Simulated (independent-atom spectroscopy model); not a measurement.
# X-ray reflectivity of CuO / GaAs / Rh / InP

Calculated: specular X-ray reflectivity by Parratt recursion with Névot-Croce roughness and Henke factors; no beam divergence or background; θ is the grazing angle of incidence, not 2θ. Photon energy 8047.8 eV; layers from the top.

```tsv
layer	density (g/cm³)	thickness (nm)	roughness of its top (nm)
CuO	6.02	9.82	0.29
GaAs	4.67	7.78	0.58
Rh	12	2.42	0.81
InP	4.81	substrate	0.81
```

```tsv
θ (°)	log₁₀ R
0.1	-0.01
0.15	-0.01
0.2	-0.01
0.25	-0.02
0.3	-0.05
0.35	-0.69
0.4	-0.63
0.45	-0.64
0.5	-1.27
0.55	-1.68
0.6	-1.28
0.65	-1.45
0.7	-2.23
0.75	-2.35
0.8	-1.84
0.85	-1.90
0.9	-2.39
0.95	-3.09
1	-2.54
1.05	-2.44
1.1	-2.78
1.15	-4.05
1.2	-3.50
1.25	-3.03
1.3	-3.14
1.35	-3.75
1.4	-5.00
1.45	-3.77
1.5	-3.61
1.55	-3.81
1.6	-4.17
1.65	-4.21
1.7	-4.14
1.75	-4.24
1.8	-4.44
1.85	-4.52
1.9	-4.52
1.95	-4.55
2	-4.55
2.05	-4.54
2.1	-4.60
2.15	-4.77
2.2	-4.94
2.25	-4.95
2.3	-4.91
2.35	-4.97
2.4	-5.07
2.45	-5.11
2.5	-5.09
2.55	-5.13
```

The reflectivity stays below one half from 0.35° on. Away from its ends the grid shows 8 minima deeper than 0.02 in log₁₀ R, and log₁₀ R is -5.1 at 2.55°.
